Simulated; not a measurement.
## AcP (WC-type structure)

The computed numbers are results of PBE, scalar-relativistic (no spin polarisation) in a plane-wave PAW code at 600 eV, 10×10×10 k-mesh, Gaussian smearing of 0.05 eV. The datasets are the program's generated set soft_2.

```yaml
crystal:
  lattice:
    - [4.27956, 0.00000, 0.00000]
    - [-2.13978, 3.70621, 0.00000]
    - [0.00000, 0.00000, 3.91164]
  atoms:
    - { symbol: Ac, position: [0.00000, 0.00000, 0.00000] }
    - { symbol: P, position: [0.66667, 0.33333, 0.50000] }
```

The structure was built from a prototype; whether the compound forms in it isn't claimed.

Q: Which orbitals carry the states at the Fermi level, and how many states are there?

A: The filled and empty bands only just touch, so this is a zero-gap or semimetallic case rather than a good metal. Within 0.1 eV of it: Ac 6d 54 %, P 3p 35 % (shares among the projected shells). The density of states at the Fermi level is about 0.032 states/eV per cell, averaged over 0.3 eV.

Density of states (tetrahedra, averaged over 0.4 eV; states/eV per cell of 2 atoms; energy in eV from the Fermi level; projections on Löwdin-orthogonalised atomic orbitals, summed over sites):

```tsv
E	total	Ac 6d	P 3p	Ac 5f	Ac 7s	P 3s
-3.65	0.05	0.01	0.02	0.00	0.01	0.00
-3.25	0.16	0.04	0.08	0.01	0.03	0.00
-2.85	1.93	0.55	1.00	0.07	0.22	0.02
-2.45	2.42	0.71	1.27	0.10	0.22	0.03
-2.05	1.37	0.42	0.77	0.06	0.06	0.02
-1.65	1.52	0.45	0.90	0.09	0.04	0.01
-1.25	3.08	0.75	1.96	0.20	0.05	0.01
-0.85	3.74	0.76	2.55	0.27	0.03	0.01
-0.45	0.68	0.10	0.49	0.05	0.01	0.00
-0.05	0.06	0.02	0.03	0.00	0.00	0.00
0.35	0.45	0.36	0.05	0.02	0.01	0.00
0.75	0.80	0.66	0.06	0.04	0.01	0.01
1.15	1.97	1.51	0.12	0.15	0.11	0.02
1.55	1.31	0.94	0.10	0.11	0.07	0.01
1.95	0.60	0.39	0.05	0.07	0.04	0.01
2.35	1.11	0.62	0.09	0.27	0.06	0.03
2.75	2.03	1.03	0.16	0.60	0.09	0.04
3.15	2.63	1.29	0.15	0.84	0.10	0.09
3.55	3.03	1.34	0.17	1.11	0.13	0.08
3.95	2.90	1.02	0.16	1.33	0.12	0.07
4.35	3.17	0.83	0.17	1.80	0.11	0.06
4.75	3.67	0.93	0.19	2.22	0.08	0.06
5.15	4.41	0.99	0.21	2.94	0.06	0.07
```

Formal charges Ac³⁺, P³⁻ balance and leave closed shells on every ion, yet the run finds no gap: the anions' valence bands overlap the cations' empty bands. Semilocal functionals make gaps too small, by up to about 1 eV in such compounds, so the real crystal may have a narrow gap or be a semimetal.

Spin–orbit coupling, which matters for such heavy elements, is left out.

The PBE single point behind this (2 atoms in its input) took 1.7 min of wall time on 2 threads (processor not recorded). The program was a development build.
